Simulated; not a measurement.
Input file for the program:

Input:
```yaml
crystal:
  lattice:
    - [2.8616734395, 0.0, 0.0]
    - [-1.4308367198, 2.478281896, 0.0]
    - [0.0, 0.0, 4.6349779785]
  atoms:
    - { symbol: B, position: [0.3333333333, 0.6666666667, 0.4914121744] }
    - { symbol: Si, position: [0.6666666667, 0.3333333333, 0.0017177009] }
    - { symbol: C, position: [0.3333333333, 0.6666666667, 0.14589723] }
    - { symbol: N, position: [0.6666666667, 0.3333333333, 0.6109628945] }
kpoints:
  mp_grid: { grid: [11, 11, 6] }
hamiltonian:
  xc: pbesol
  pseudopotentials: { paw: { folder: ./paw }, kind: paw }
scf:
  occupations: { method: fixed }
phonons:
  method: dfpt
  response_accuracy: low
  eigenvectors: true
  rigid_motions: translations
  dielectric: true
```

Output (shortened):

```
Pseudopotential: B, paw, valence charge 3
Pseudopotential: Si, paw, valence charge 4
Pseudopotential: C, paw, valence charge 4
Pseudopotential: N, paw, valence charge 5
Functional definition: PBEsol
Crystal: 4 atoms, lattice volume = 32.871 Å³
Basis set: ecut = 420 eV, 639 PW (Γ), exchange–correlation on 40×40×64 points (8 copies of the dense FFT grid, shifted against one another)
Bands: 12, of which v1, the nominal top of the filled ones, is band 8 counted from 1 (7 counted from 0)
Symmetry: 6 space group operations
k-points: 204 of 726 (irreducible under 2 space group operations, time reversal used)
SCF iter   1: F=—  HF=-1404.250004 eV  |F-HF|=—  |Δ(HF+E_count)|=         —  Δρ=1.49e-1  dr2=9.55e0  ethr=3.10e-3  ⟨swp⟩=4.8  Hψ=14288  notcnv=0  defer=376
preconditioner: auto → none
SCF iter   2: F=—  HF=-1401.287493 eV  |F-HF|=—  |Δ(HF+E_count)|=    2.96e0  Δρ=5.92e-2  dr2=1.01e0  ethr=3.10e-3  ⟨swp⟩=3.9  Hψ=7165  notcnv=0  defer=375
SCF iter   3: F=—  HF=-1401.033295 eV  |F-HF|=—  |Δ(HF+E_count)|=   2.54e-1  Δρ=2.56e-2  dr2=1.40e-1  ethr=3.10e-3  ⟨swp⟩=2.9  Hψ=5544  notcnv=0  defer=369
SCF iter   4: F=—  HF=-1401.013369 eV  |F-HF|=—  |Δ(HF+E_count)|=   1.99e-2  Δρ=1.13e-2  dr2=4.28e-2  ethr=8.74e-4  ⟨swp⟩=2.3  Hψ=4546  notcnv=0  defer=401
SCF iter   5: F=—  HF=-1401.003627 eV  |F-HF|=—  |Δ(HF+E_count)|=   9.74e-3  Δρ=1.53e-3  dr2=6.33e-4  ethr=2.67e-4  ⟨swp⟩=2.2  Hψ=4159  notcnv=0  defer=403
SCF iter   6: F=—  HF=-1401.003614 eV  |F-HF|=—  |Δ(HF+E_count)|=   1.31e-5  Δρ=4.98e-4  dr2=8.52e-5  ethr=3.95e-6  ⟨swp⟩=2.1  Hψ=3981  notcnv=0  defer=405
SCF iter   7: F=—  HF=-1401.003606 eV  |F-HF|=—  |Δ(HF+E_count)|=   8.03e-6  Δρ=1.51e-4  dr2=6.88e-6  ethr=5.33e-7  ⟨swp⟩=2.2  Hψ=3568  notcnv=0  defer=317
SCF iter   8: F=—  HF=-1401.003605 eV  |F-HF|=—  |Δ(HF+E_count)|=   7.36e-7  Δρ=3.90e-5  dr2=2.38e-7  ethr=4.30e-8  ⟨swp⟩=2.3  Hψ=3641  notcnv=0  defer=28
SCF iter  11: F=-1401.003605 eV  HF=-1401.003605 eV  |F-HF|=0.00e0  |Δ(HF+E_count)|=  1.00e-11  Δρ=8.98e-8  dr2=1.80e-12  ethr=1.00e-12  ⟨swp⟩=8.4  Hψ=16193  notcnv=0
SCF 1 converged in 11 iterations: F = -1401.003605 eV  dr2 = 1.80e-12
NSCF: frozen V_eff on 6 k-points
DFPT response loops at Γ: preconditioner auto → none (the input reference at scf.mixing.eps_inf says where Resta's filter doesn't serve); β = 0.50 …
── the response to a field inside a basis, on 12×12×6 k-points: an SCF that follows is theirs, and a resumed run solves both again ──
Crystal: 4 atoms, lattice volume = 32.871 Å³
Bands: 9, of which v1, the nominal top of the filled ones, is band 8 counted from 1 (7 counted from 0)
k-points: 234 of 864 (irreducible under 2 space group operations, time reversal used)
SCF iter   1: F=—  HF=-1401.003627 eV  |F-HF|=—  |Δ(HF+E_count)|=         —  Δρ=2.32e-4  dr2=2.35e-6  ethr=1.00e-1
preconditioner: auto → none
SCF iter   2: F=—  HF=-1401.003629 eV  |F-HF|=—  |Δ(HF+E_count)|=   1.99e-6  Δρ=1.13e-4  dr2=7.22e-7  ethr=1.47e-8
SCF iter   3: F=—  HF=-1401.003630 eV  |F-HF|=—  |Δ(HF+E_count)|=   8.56e-7  Δρ=4.80e-5  dr2=5.62e-7  ethr=4.51e-9
SCF iter   4: F=-1401.003630 eV  HF=-1401.003630 eV  |F-HF|=2.05e-9  |Δ(HF+E_count)|=   1.08e-7  Δρ=5.37e-6  dr2=5.41e-9  ethr=3.51e-9
SCF 1 converged in 4 iterations: F = -1401.003630 eV  dr2 = 5.41e-9
DFPT response loops at Γ: mixed as the last ones told, above
SCF converged after 11 iterations
Free energy (F): -1401.003605 eV
Harris-Foulkes:  -1401.003605 eV  (|F-HF|=0.00e0)
Internal energy: -1401.003605 eV  (E = F + TS)
E sigma→0 (E₀):  -1401.003605 eV
Fermi energy:    10.470181 eV
--- Per-component energies (eV) ---
  E_band       = 49.744157
  E_kinetic    = 312.505969
  E_local      = -276.226616  (includes V_loc(G=0)·N_el)
  E_nonlocal   = 89.315974
  E_hartree    = 89.581368
  E_xc         = -196.881246
  E_vxc        = -222.694494  (∫ρ·V_xc dr)
  E_paw        = -792.176120  (= ΣΔE_a)
  E_vpaw       = -32.320300  (= ΣTr[D̂ρ^β])
  E_aug_tail   = 0.000882  (compensation charges beyond the density's cutoff)
  E_ewald      = -627.219285
  E_core_change = 0.095471  (= ΣΔE_core)
  E_smearing   =  0.000000  (= −TS)
  E_closure    = 0.000000  (closes the sum)
  Σ components = -1401.003605   (vs F -1401.003605, Δ=0.00e0)
  [band-id]    e_kinetic+e_local+e_nonlocal+2·e_hartree+e_vxc+e_vpaw+e_augmentation_tail = 49.744149   (vs E_band 49.744157, Δ=-8.25e-6)
--- Band table (eV; the first three rows and the last of 204) ---
  k-point 0: bands = ["-7.9100", "-3.4550", "0.4011", "7.6993", "7.6993", "9.3751", "10.4702", "10.4702", "14.1759", "16.8778", "16.8778", "17.4856"]
  k-point 1: bands = ["-7.8000", "-3.9694", "1.1849", "7.7418", "7.7418", "8.6727", "10.3956", "10.3956", "14.3497", "16.9178", "16.9178", "17.4504"]
  k-point 2: bands = ["-7.5247", "-4.8174", "2.8577", "7.0318", "7.8337", "7.8337", "10.2397", "10.2397", "14.6393", "17.0286", "17.0286", "17.2255"]
  k-point 203: bands = ["-5.6352", "-1.7958", "2.0998", "3.7043", "4.1763", "5.0915", "7.2001", "7.5866", "14.7006", "16.5738", "17.7045", "18.8620"]
--- Phonons (Γ-DFPT): 8 representative perturbations + reference, on 204 of 726 k-points (Σ response iterations 23) ---
  ASR residual: 8.071e-5 → 0.000e0 eV/Å²; symmetrization residual: 1.132e-5 eV/Å²
  ASR residual per site (eV/Å²): 3.24e-5 5.52e-5 3.29e-5 8.07e-5
  Γ frequencies (cm⁻¹): 0.00 0.00 0.00 329.46 329.46 517.33 517.33 741.58 901.81 952.05 952.05 1010.19
  ε∞ (high-frequency dielectric tensor):
        6.058534     0.000000     0.000000
        0.000000     6.058534     0.000000
        0.000000     0.000000     5.974744
  ε⁰ (static dielectric tensor: ions relaxed, cell fixed):
       11.446023     0.000000     0.000000
        0.000000    11.446023     0.000000
        0.000000     0.000000     9.093706
  ε⁰ − ε∞ (ionic part):
        5.387490     0.000000     0.000000
        0.000000     5.387490     0.000000
        0.000000     0.000000     3.118962
  softest optical mode at Γ: 329.46 cm⁻¹; the repairs (sum rule, projections) moved no ω² at Γ by more than (2.23 cm⁻¹)²
  Born effective charges Z* (e; rows j = field, columns β = displacement):
    site 0:
         2.01620    0.00000    0.00000
         0.00000    2.01620    0.00000
         0.00000    0.00000    2.11897
    site 1:
         2.84972    0.00000    0.00000
         0.00000    2.84972    0.00000
         0.00000    0.00000    2.86237
    site 2:
        -2.58405    0.00000    0.00000
         0.00000   -2.58405    0.00000
         0.00000    0.00000   -2.59208
    site 3:
        -2.28188    0.00000    0.00000
         0.00000   -2.28188    0.00000
         0.00000    0.00000   -2.38926
  Z* charge neutrality: 1.489e-3 e pre-enforcement
  solved inside a basis spanned on kpoints, on 12×12×6 k-points, its susceptibility summed on 16×16×8: ε∞ is read to err by 1.7e-2, Z* by 1.1e-2 e (field_mesh …
  optical modes at Γ without the LO–TO term, one row a degenerate level:
      ω (cm⁻¹)  modes    IR ((D/Å)²/amu)
        329.46      2             1.7012
        517.33      2            27.0309
        741.58      1            11.8788
        901.81      1             1.0556
        952.05      2            44.7656
       1010.19      1            25.6866
  optical modes at Γ + LO–TO along q̂ = [1.0000, 0.0000, 0.0000]:
      ω (cm⁻¹)  modes    IR ((D/Å)²/amu)
        329.46      1             0.8506
        335.58      1             0.1682
        517.33      1            13.5154
        608.38      1             6.3330
        741.58      1            11.8788
        901.81      1             1.0556
        952.05      1            22.3828
       1010.19      1            25.6866
       1092.43      1            30.2477
  optical modes at Γ + LO–TO along q̂ = [0.0000, 1.0000, 0.0000]:
      ω (cm⁻¹)  modes    IR ((D/Å)²/amu)
        329.46      1             0.8506
        335.58      1             0.1682
        517.33      1            13.5154
        608.38      1             6.3330
        741.58      1            11.8788
        901.81      1             1.0556
        952.05      1            22.3828
       1010.19      1            25.6866
       1092.43      1            30.2477
  optical modes at Γ + LO–TO along q̂ = [0.0000, 0.0000, 1.0000]:
      ω (cm⁻¹)  modes    IR ((D/Å)²/amu)
        329.46      2             1.7012
        517.33      2            27.0309
        789.39      1             3.5199
        905.14      1             0.2824
        952.05      2            44.7656
       1166.48      1            34.8187
```

Cost: roughly 2.2 core-minutes on shared cores.

Space group P3m1. The start of the workflow was typed in or built on a structure type; neither database checked (COD, Materials Project) lists it. Its standing as an ambient phase is unchecked. The cell was relaxed with PBEsol under the symmetry of its start; phonons on a q-mesh show no instability. The volume moved by -19 % from the start of the relaxation.

Potentials: the earlier of the program's two PAW sets. The files were generated under PBE; for other functionals the program regenerates the frozen cores, and for LDA and PBEsol the local potential too.

The program is a plane-wave DFT code.
